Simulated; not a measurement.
The relaxed structure here is a generated cell of ZrGe: the first start was made by placing the elements on the sites of a structure type, and the end was not matched to a known phase here, so it may be hypothetical.

A relaxed structure of ZrGe. Level of theory: r2SCAN (plane waves to 500 eV, PAW, scalar-relativistic).

```
CELL_PARAMETERS angstrom
      4.66376     0.00000     0.00000
     -2.33188     4.03893     0.00000
      0.00000     0.00000     5.36854
ATOMIC_POSITIONS crystal
  Zr 0.66667 0.33333 0.25000
  Zr 0.33333 0.66667 0.75000
  Ge 0.66667 0.33333 0.75000
  Ge 0.33333 0.66667 0.25000
```

**Question.** Determine the symmetry and give the standard cell with its independent sites.

**Answer.** Space group P6₃/mmc (No. 194); a = b = 4.664 Å, c = 5.369 Å, α = β = 90.00°, γ = 120.00°

```tsv
atom	site	symmetry	x	y	z
Zr	2d	-6m2	0.6667	0.3333	0.2500
Ge	2c	-6m2	0.3333	0.6667	0.2500
```

**Question.** Give the shortest distances between elements (the closest pairs, up to four, under 3.6 Å).

**Answer.** Ge–Zr 2.68 Å.

```yaml
volume_per_atom: 25.28 Å³
density: 5.38 g/cm³
band_gap: zero (metallic)
Density of states at the Fermi level: about 0.14 states/eV/atom (0.05 eV Fermi–Dirac broadening, 12×12×9 k-mesh)
```

No spin polarisation in the result.

The run could not lose the symmetry of its start: the end is stationary, and may be a saddle point rather than a minimum.
